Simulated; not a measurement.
**ZrB and its competing phases**

All numbers below come from an electronic-structure code, DFT PBE, scalar-relativistic, plane waves, PAW. All cells share a 420 eV cutoff and Γ-centred k meshes spaced at most about 0.3 Å⁻¹ (about 0.25 or finer for metals, 2π included). No spin polarisation.

Energies over the elements count from the elements' standard structures at the same level, with no fitted energy shifts.

Temperature and zero-point effects are left out.

The competitors are the elements and 3 reference phases of this chemical system (from databases or known types: ZrB, ZrB12, ZrB2), relaxed at the same level; other known phases may be missing.

The candidate was reached from: random cell.

```cif
data_structure
_symmetry_space_group_name_H-M 'P4/mmm'
_symmetry_Int_Tables_number 123
_cell_length_a 4.5957
_cell_length_b 4.5957
_cell_length_c 3.1922
_cell_angle_alpha 90.000
_cell_angle_beta 90.000
_cell_angle_gamma 90.000
_cell_volume 67.42
loop_
_atom_site_label
_atom_site_type_symbol
_atom_site_symmetry_multiplicity
_atom_site_Wyckoff_symbol
_atom_site_fract_x
_atom_site_fract_y
_atom_site_fract_z
_atom_site_occupancy
Zr1 Zr 2 e 0.00000 0.50000 0.50000 1
B1 B 1 b 0.00000 0.00000 0.50000 1
B2 B 1 a 0.00000 0.00000 0.00000 1
```

Q: Is it stable, and against what?

A: Not stable. Its formation energy is 0.042 eV/atom. The lowest competing mixture at this composition is this:

```csv
phase,space group,source,share of atoms,ΔE_f (eV/atom)
Zr,-,element,0.2500,-0.0009
ZrB2,P6/mmm (No. 191),Materials Project,0.7500,-1.019
```

The lowest database cell of Zr (-0.0009) lies slightly below the reference, hence the non-zero entry.

The mixture lies at -0.764 eV/atom, and the candidate lies 0.81 eV/atom above it. The candidate matches no cell in the subsets of the Crystallography Open Database and the Materials Project at hand. The margin is far too high for a likely synthesis. 
